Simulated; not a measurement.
SnTe (rock salt, Fm-3m) under volume change, plane-wave PAW r²SCAN, scaled uniformly.

```tsv
V (Å³/atom)	E − E(relaxed) (meV/atom)	P (GPa)	gap on the k-mesh (eV)
29.482	(withheld)	(withheld)	0.08
30.453	(withheld)	(withheld)	0.06
31.425	4.3	1.45	0.05
32.397	0.0	0.00	0.14
33.369	3.8	-1.23	0.23
34.341	14.6	-2.28	0.31
35.313	31.1	-3.17	0.38
```

### Question
What belongs in the gaps?

### Answer

- 30.453, E − E(relaxed) (meV/atom): 17.6
- 30.453, P (GPa): 3.02
- 29.482, E − E(relaxed) (meV/atom): 41.8
- 29.482, P (GPa): 5.01

### Question
What does a third-order Birch–Murnaghan fit give for V₀, B₀ and B′?

### Answer
V₀ = 32.39 Å³/atom, B₀ = 43.8 GPa, B′ = 4.1.

The cell was relaxed with r²SCAN under the symmetry of its start. At this level the phase is dynamically unstable (imaginary phonons). Spin–orbit coupling is left out. The gaps are read on an 8×8×8 k-mesh, which can miss band crossings between its points, so the small values under compression, and their rise at the smallest volumes, needn't be true gaps.

Potentials: the earlier of the program's two PAW sets. The files were generated under PBE; for other functionals the program regenerates the frozen cores, and for LDA and PBEsol the local potential too.
